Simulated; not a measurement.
## Calculated quadrupolar parameters for Na4Ti3O8

The cell is a Materials Project structure (computed, not necessarily an observed phase), taken as it stands.

```cif
data_Na4Ti3O8
_symmetry_space_group_name_H-M 'C2/m'
_symmetry_Int_Tables_number 12
_cell_length_a 10.5627
_cell_length_b 6.1599
_cell_length_c 6.5406
_cell_angle_alpha 90.000
_cell_angle_beta 123.276
_cell_angle_gamma 90.000
loop_
_atom_site_label
_atom_site_type_symbol
_atom_site_symmetry_multiplicity
_atom_site_Wyckoff_symbol
_atom_site_fract_x
_atom_site_fract_y
_atom_site_fract_z
Na1 Na 2 a 0.0000 0.0000 0.0000
Na2 Na 4 e 0.2500 0.2500 0.0000
Na4 Na 2 d 0.5000 0.0000 0.5000
Ti5 Ti 4 f 0.2500 0.2500 0.5000
Ti7 Ti 2 c 0.0000 0.0000 0.5000
O8 O 4 i 0.7663 0.0000 0.2998
O9 O 4 i 0.2518 0.0000 0.3065
O10 O 8 j 0.4717 0.7212 0.6874
```

One atom of each set is listed; the run and its k-mesh use a cell of 15 atoms with edges of 6.11, 6.11, 6.54 Å.

All values are calculated (DFT, r2SCAN, plane waves and PAW, scalar-relativistic, 500 eV cutoff, Γ-centred 4×4×4 k-points, Fermi–Dirac smearing 0.02 eV), not measured.

Conventions: |V_zz| ≥ |V_yy| ≥ |V_xx|, η = (V_xx − V_yy)/V_zz, C_Q = eQV_zz/h.

23Na: I = 3/2, Q = 104.0 mb; 47Ti: I = 5/2, Q = 302.0 mb; O-17: I = 5/2, Q = -25.58 mb. Q values from Pyykkö, Mol. Phys. 116, 1328 (2018).

```json
{"site": "Na1", "atoms": "1", "first shell": "6 O at 2.29–2.34 Å", "V_zz (10²¹ V/m²)": "-1.88", "η": "0.15", "C_Q (MHz)": "-4.72"}
{"site": "Na2", "atoms": "2", "first shell": "6 O at 2.42–2.52 Å", "V_zz (10²¹ V/m²)": "-0.87", "η": "0.83", "C_Q (MHz)": "-2.19"}
{"site": "Na4", "atoms": "1", "first shell": "6 O at 2.20–2.22 Å", "V_zz (10²¹ V/m²)": "0.96", "η": "0.18", "C_Q (MHz)": "2.41"}
{"site": "Ti5", "atoms": "2", "first shell": "6 O at 1.97–2.09 Å", "V_zz (10²¹ V/m²)": "6.64", "η": "0.58", "C_Q (MHz)": "48.5"}
{"site": "Ti7", "atoms": "1", "first shell": "6 O at 1.96–2.06 Å", "V_zz (10²¹ V/m²)": "6.74", "η": "0.32", "C_Q (MHz)": "49.2"}
{"site": "O8", "atoms": "2", "first shell": "3 Ti at 2.06–2.09 Å, 2 Na at 2.42 Å", "V_zz (10²¹ V/m²)": "-2.22", "η": "0.23", "C_Q (MHz)": "1.37"}
{"site": "O9", "atoms": "2", "first shell": "2 Ti at 2.00 Å, 4 Na at 2.20–2.52 Å", "V_zz (10²¹ V/m²)": "-4.69", "η": "0.08", "C_Q (MHz)": "2.90"}
{"site": "O10", "atoms": "4", "first shell": "2 Ti at 1.96–1.97 Å, 3 Na at 2.22–2.50 Å", "V_zz (10²¹ V/m²)": "-3.38", "η": "0.40", "C_Q (MHz)": "2.09"}
```

At this cell the principal stresses reach 5 GPa in size with r2SCAN, which can matter for small gradients. The largest force is 0.3 eV/Å, so the atoms aren't at the calculated equilibrium and relaxing them would move these values.

Time and hardware: the run behind this (15 atoms in its input) needed 60 s on one thread of Arm Neoverse V1. The command was `dft run input.yaml --threads 1 --pin off --max-ram 2560MiB --backend cpu --events-out ev --progress --plain --runs-dir out`. The host was shared with other jobs. The program was a development build.
